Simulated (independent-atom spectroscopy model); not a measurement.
## X-ray reflectivity of La₂O₃ / LiF / Ni / GaAs

Calculated: specular X-ray reflectivity by Parratt recursion with Névot-Croce roughness and Henke factors; no beam divergence or background; θ is the grazing angle of incidence, not 2θ. Photon energy 8047.8 eV; layers from the top.

| layer | density (g/cm³) | thickness (nm) | roughness of its top (nm) |
| --- | --- | --- | --- |
| La₂O₃ | 6.04 | 17.8 | 0.63 |
| LiF | 2.37 | 5.11 | 0.84 |
| Ni | 8.35 | 28.8 | 0.21 |
| GaAs | 5.32 | substrate | 0.3 |

(θ (°), log₁₀ R): (0.070, -0.03), (0.090, -0.04), (0.110, -0.05), (0.130, -0.06), (0.150, -0.07), (0.170, -0.08), (0.190, -0.09), (0.210, -0.11), (0.230, -0.13), (0.250, -0.15), (0.270, -0.19), (0.290, -0.25), (0.310, -0.40), (0.330, -0.69), (0.350, -0.32), (0.370, -0.41), (0.390, -0.84), (0.410, -3.46), (0.430, -2.09), (0.450, -1.01), (0.470, -0.99), (0.490, -1.26), (0.510, -1.23), (0.530, -1.36), (0.550, -2.02), (0.570, -3.25), (0.590, -2.52), (0.610, -2.42), (0.630, -1.88), (0.650, -1.67), (0.670, -1.81), (0.690, -2.30), (0.710, -2.72), (0.730, -2.71), (0.750, -3.47), (0.770, -3.16), (0.790, -2.43), (0.810, -2.34), (0.830, -2.62), (0.850, -3.01)

The reflectivity stays below one half from 0.31° on. Away from its ends the grid shows 5 minima deeper than 0.02 in log₁₀ R, and log₁₀ R is -3.0 at 0.85°.
